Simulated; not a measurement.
The start is a randomly generated symmetric cell of ZnCu (space group No. 71). The cell and all atomic positions are relaxed at zero pressure with PBE (plane waves to 420 eV, PAW, scalar-relativistic). The first steps use a coarse 12×12×12 k-mesh.

Input geometry:
```
ZnCu
1.0
   -1.70273     1.99848     2.01384
    1.70273    -1.99848     2.01384
    1.70273     1.99848    -2.01384
Cu Zn
1 1
Direct
  0.00000   0.50000   0.50000
  0.50000   0.50000   0.00000
```

Initial pressure: +36.7 GPa (positive: the cell is compressed)
Outcome: The space group stays Immm (No. 71) (the run could not lower it), with 2 atoms in the primitive cell
Energy released: 0.98 eV/atom
Volume change: +5.4 %, from 13.71 to 14.45 Å³/atom
Shortest distances (start → end): The closest pairs of elements (up to four, under 3.6 Å), start → end: Cu–Zn 2.00 → 2.53 Å; Cu–Cu 3.31 → 2.57 Å; Zn–Zn 3.31 → 2.57 Å
Optimiser moves: 24

Final values are on a 21×21×21 k-mesh of the relaxed cell. No spin polarisation in the result.

The run could not lose the symmetry of its start, so the end can be a saddle point.

All atoms sit on sites fixed by symmetry, so only the cell could relax.

The relaxed structure here is a generated cell of ZnCu: the first start was made by a random draw of sites in a space group, and the end was not matched to a known phase here, so it may be hypothetical. Known forms of ZnCu include space group No. 221.
